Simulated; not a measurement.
Input:

Input:
```yaml
crystal:
  lattice:
    - [4.8430020311, 0.0, 0.0]
    - [-2.4215010155, 4.1941627895, 0.0]
    - [0.0, 0.0, 3.9132969555]
  atoms:
    - { symbol: Y, position: [0.0, 0.0, 0.0] }
    - { symbol: Ni, position: [0.0, 0.5, 0.5] }
    - { symbol: Ni, position: [0.5, 0.0, 0.5] }
    - { symbol: Ni, position: [0.5, 0.5, 0.5] }
    - { symbol: Ni, position: [0.3333333333, 0.6666666667, 0.0] }
    - { symbol: Ni, position: [0.6666666667, 0.3333333333, 0.0] }
kpoints:
  mp_grid: { grid: [10, 10, 11] }
  band_path:
    path:
      - [[0.0, 0.0, 0.0], [0.5, 0.0, 0.0], [0.3333333333, 0.3333333333, 0.0], [0.0, 0.0, 0.0], [0.0, 0.0, 0.5], [0.5, 0.0, 0.5], [0.3333333333, 0.3333333333, 0.5], [0.0, 0.0, 0.5]]  # Γ-M-K-Γ-A-L-H-A
      - [[0.5, 0.0, 0.5], [0.5, 0.0, 0.0]]  # L-M
      - [[0.3333333333, 0.3333333333, 0.5], [0.3333333333, 0.3333333333, 0.0]]  # H-K
    npoints: 12
hamiltonian:
  xc: r2scan
  pseudopotentials: { kind: paw }
magnetization: { spin_polarized: true }
scf:
  n_extra_bands: 13
  convergence: { dr2_threshold: 0.0000000001 }
  occupations: { method: gaussian, width: 0.1 }
checkpoint: { write: metal.run }
output:
  forces: true
  stress: true
  eigenvalues: true
  cutoff_correction: 700 eV
  dos:
    e_range: [-15.0, 12.0]
    de: 0.05
    nscf_kmesh: { grid: [15, 15, 16] }
    projected: { site_lists: { cell: [Ni, Y] } }
```

Output (shortened):

```
Pseudopotential: Y, paw, valence charge 11
Pseudopotential: Ni, paw, valence charge 18
Functional definition: r2SCAN
Crystal: 6 atoms, lattice volume = 79.488 Å³
Basis set: ecut = 500 eV, 2025 PW (Γ), exchange–correlation on 144×144×120 points (64 copies of the dense FFT grid, shifted against one another)
Bands: 64, of which v1, the nominal top of the filled ones, is band 51 counted from 1 (50 counted from 0)
Symmetry: 24 space group operations
Space group: P6/mmm (ITA 191), of the structure as read, at distance tolerance 4.3e-5 Å
k-points: 84 of 1100
SCF iter   1: F=—  HF=-33084.579912 eV  |F-HF|=—  |Δ(HF+E_count)|=         —  Δρ=7.55e-2 (↑4.41e-2 ↓7.55e-2)  dr2=6.97e0  dr2_τ=3.50e-2  dr2_m=1.90e-1  M=2.282 μB ∫|m|=2.738 μB  β_m=1.00  ethr=3.10e-3  ⟨swp⟩=5.6  Hψ=34058  notcnv=0  defer=150
Mixer restart at iter 1: flushing history
preconditioner: auto → Kerker (q_TF=auto, 2.839 Å⁻¹)
spin=Collinear: Kerker preconditioning applied to the charge; magnetization (m = ρ↑ − ρ↓) channel mixes plain (no charge-response kernel on spin).
SCF iter   2: F=—  HF=-33082.220483 eV  |F-HF|=—  |Δ(HF+E_count)|=    2.36e0  Δρ=1.86e-2 (↑1.82e-2 ↓1.86e-2)  dr2=5.43e-1  dr2_τ=1.57e-2  dr2_m=1.22e-2  M=2.163 μB ∫|m|=2.855 μB  β_m=1.00  ethr=3.10e-3  ⟨swp⟩=3.0  Hψ=18563  notcnv=0  defer=937  κ⁻¹=1.0e0(r=1)
SCF iter   3: F=—  HF=-33084.164676 eV  |F-HF|=—  |Δ(HF+E_count)|=    1.94e0  Δρ=1.62e-2 (↑1.62e-2 ↓1.58e-2)  dr2=6.21e-1  dr2_τ=1.87e-3  dr2_m=2.88e-3  M=2.116 μB ∫|m|=2.911 μB  β_m=1.00  ethr=5.38e-4  ⟨swp⟩=3.3  Hψ=20798  notcnv=0  defer=962  κ⁻¹=3.7e-3(r=2)…
SCF iter   4: F=—  HF=-33085.578702 eV  |F-HF|=—  |Δ(HF+E_count)|=    1.41e0  Δρ=1.52e-2 (↑1.51e-2 ↓1.52e-2)  dr2=7.17e-1  dr2_τ=1.22e-3  dr2_m=9.42e-4  M=2.077 μB ∫|m|=2.931 μB  β_m=1.00  ethr=5.38e-4  ⟨swp⟩=2.7  Hψ=14343  notcnv=0  defer=962  κ⁻¹=3.6e-4(r=3)…
SCF iter   5: F=—  HF=-33087.317722 eV  |F-HF|=—  |Δ(HF+E_count)|=    1.74e0  Δρ=8.85e-3 (↑8.85e-3 ↓8.76e-3)  dr2=4.38e-1  dr2_τ=4.44e-4  dr2_m=1.20e-3  M=2.020 μB ∫|m|=2.910 μB  β_m=1.00  ethr=5.38e-4  ⟨swp⟩=3.0  Hψ=17157  notcnv=0  defer=962  κ⁻¹=7.0e-5(r=4)…
SCF iter   6: F=—  HF=-33087.972534 eV  |F-HF|=—  |Δ(HF+E_count)|=   6.55e-1  Δρ=9.07e-3 (↑7.33e-3 ↓9.07e-3)  dr2=1.26e-1  dr2_τ=6.29e-4  dr2_m=1.51e-3  M=1.909 μB ∫|m|=2.789 μB  β_m=1.00  ethr=4.34e-4  ⟨swp⟩=2.7  Hψ=18544  notcnv=0  defer=947  κ⁻¹=2.3e-5(r=5)…
SCF iter   7: F=—  HF=-33087.906405 eV  |F-HF|=—  |Δ(HF+E_count)|=         —  Δρ=9.24e-3 (↑9.20e-3 ↓9.24e-3)  dr2=1.71e-1  dr2_τ=2.49e-4  dr2_m=2.77e-4  M=1.874 μB ∫|m|=2.827 μB  β_m=1.00  ethr=1.25e-4  ⟨swp⟩=2.1  Hψ=15228  notcnv=0  defer=947
Mixer restart at iter 7: flushing history
SCF iter   8: F=—  HF=-33087.940183 eV  |F-HF|=—  |Δ(HF+E_count)|=   3.38e-2  Δρ=6.70e-3 (↑6.41e-3 ↓6.70e-3)  dr2=9.69e-2  dr2_τ=4.66e-4  dr2_m=3.00e-5  M=1.884 μB ∫|m|=2.831 μB  β_m=1.00  ethr=1.25e-4  ⟨swp⟩=2.0  Hψ=11377  notcnv=0  defer=947  κ⁻¹=1.0e0(r=1)
SCF iter  27: F=-33087.961833 eV  HF=-33087.961833 eV  |F-HF|=2.91e-11  |Δ(HF+E_count)|=  6.55e-11  Δρ=2.08e-7 (↑1.14e-7 ↓2.08e-7)  dr2=5.46e-11  dr2_τ=6.73e-14  dr2_m=1.80e-12  M=1.895 μB ∫|m|=2.840 μB  ethr=1.00e-12  ⟨swp⟩=10.2  Hψ=52228  notcnv=0
SCF 1 converged in 27 iterations: F = -33087.961833 eV  dr2 = 5.46e-11
Stability not checked (another_mixer)
NSCF: frozen V_eff on 111 k-points
NSCF: frozen V_eff on 243 k-points
SCF converged after 27 iterations
Magnetization: 1.8954 μB (51.4477 up, 49.5523 down)
Absolute magnetization: 2.8432 μB (∫|ρ↑−ρ↓|, with the PAW one-centre terms)
Spin contamination: 0.0960 ħ² per cell (⟨S²⟩ above its minimum at these occupations)
Per-site moments (μB) at R_I (Å): [(-0.07422860897017104, 1.1533947671141818), (0.5085771124185684, 0.9919770795140193), (0.508577112418567, 0.9919770795140191), (0.5085771124185678, 0.9919770795140193), (0.4021588936645181, 0.9919770795140191), …
Free energy (F): -33087.961833 eV
Harris-Foulkes:  -33087.961833 eV  (|F-HF|=2.91e-11)
Internal energy: -33087.940377 eV  (E = F + TS)
E sigma→0 (E₀):  -33087.951105 eV
Entropy (-TS):   -0.021455 eV (-3.576 meV/atom)
Estimated correction to a cutoff of 700 eV: -0.011569 eV
Fermi energy:    16.217762 eV
--- Per-component energies (eV) ---
  E_band       = -1747.113277
  E_kinetic    = 1723.982969
  E_local      = -21005.665965  (includes V_loc(G=0)·N_el)
  E_nonlocal   = 3251.185430
  E_hartree    = 8947.697811
  E_xc         = -564.138638
  E_vxc        = -811.055453  (∫ρ·V_xc dr)
  E_paw        = -11064.934313  (= ΣΔE_a)
  E_vpaw       = -2857.351914  (= ΣTr[D̂ρ^β])
  E_aug_tail   = 0.001224  (compensation charges beyond the density's cutoff)
  E_vtau       = 56.393871  (kinetic-family band-sum trace: ∫τ·v_τ [+ j·A + Jᵃ·Aᵃ] dr)
  E_ewald      = -14374.414598
  E_core_change = -1.654296  (= ΣΔE_core)
  E_smearing   = -0.021455  (= −TS)
  E_closure    = 0.000000  (closes the sum)
  Σ components = -33087.961833   (vs F -33087.961833, Δ=0.00e0)
  [band-id]    e_kinetic+e_local+e_nonlocal+2·e_hartree+e_vxc+e_vpaw+e_augmentation_tail+e_vtau = -1747.114217   (vs E_band -1747.113277, Δ=-9.40e-4)
--- Forces (eV/Å), atoms counted from 1 ---
  atom   1  Y      0.00000000     0.00000000     0.00000000
  atom   2  Ni     0.00000000     0.00000000     0.00000000
  atom   3  Ni     0.00000000     0.00000000     0.00000000
  atom   4  Ni     0.00000000     0.00000000     0.00000000
  atom   5  Ni     0.00000000     0.00000000     0.00000000
  atom   6  Ni     0.00000000     0.00000000     0.00000000
  max |Σ_I F_I| component: 4.63e-18 eV/Å
--- Stress (GPa, compression-positive) ---
        0.001073       0.000000       0.000000
        0.000000       0.001073       0.000000
        0.000000       0.000000      -0.002225
  P = ⅓ Tr σ =  0.0000 GPa ( 0.000 kbar)
--- Band table (eV; the first three rows and the last of 168) ---
  k-point 0 ↑: bands = ["-91.0185", "-90.9921", "-90.9921", "-90.7298", "-90.7282", "-50.1762", "-50.0487", "-50.0097", "-50.0097", "-49.9076", "-49.9076", "-49.9022", "-49.7872", "-49.7667", "-49.7667", "-49.7031", "-49.5341", "-49.5341", "-49.5083", …
  k-point 1 ↑: bands = ["-91.0184", "-90.9921", "-90.9921", "-90.7300", "-90.7282", "-50.1795", "-50.0435", "-50.0094", "-50.0094", "-49.9088", "-49.9088", "-49.8988", "-49.7925", "-49.7667", "-49.7667", "-49.7031", "-49.5329", "-49.5329", "-49.5086", …
  k-point 2 ↑: bands = ["-91.0180", "-90.9921", "-90.9921", "-90.7303", "-90.7282", "-50.1879", "-50.0284", "-50.0086", "-50.0086", "-49.9121", "-49.9121", "-49.8902", "-49.8080", "-49.7667", "-49.7667", "-49.7031", "-49.5296", "-49.5296", "-49.5094", …
  k-point 83 ↓: bands = ["-90.1584", "-90.1551", "-90.1439", "-90.0568", "-90.0564", "-49.2242", "-49.1985", "-49.1203", "-49.1145", "-49.1128", "-49.0664", "-49.0384", "-49.0311", "-49.0295", "-48.9919", "-48.9836", "-48.9327", "-48.9286", "-48.9271", …
```

Cost: around 8 core-minutes (rough) on shared cores.

The first step of the workflow began from a Materials Project structure, measured or hypothetical; the Crystallography Open Database files this formula in space group No. 191, but the cells were not matched. Its standing as an ambient phase is unchecked. The r²SCAN relaxation kept the symmetry of its start; its stability against distortions is not shown here. The run started spin-polarised, from site moments left out of the input above. The final state is ferrimagnetic (Ni moments parallel, a small opposite moment on Y), the only order run, not a proven ground state. Other orbital occupations within this spin state were not tried. For itinerant 3d metals, meta-GGAs of the SCAN family and hybrids are commonly reported to give too large moments. Spin–orbit coupling is left out wherever it is not named.

Potentials: the later of the program's two PAW sets.

The program is a plane-wave DFT code.
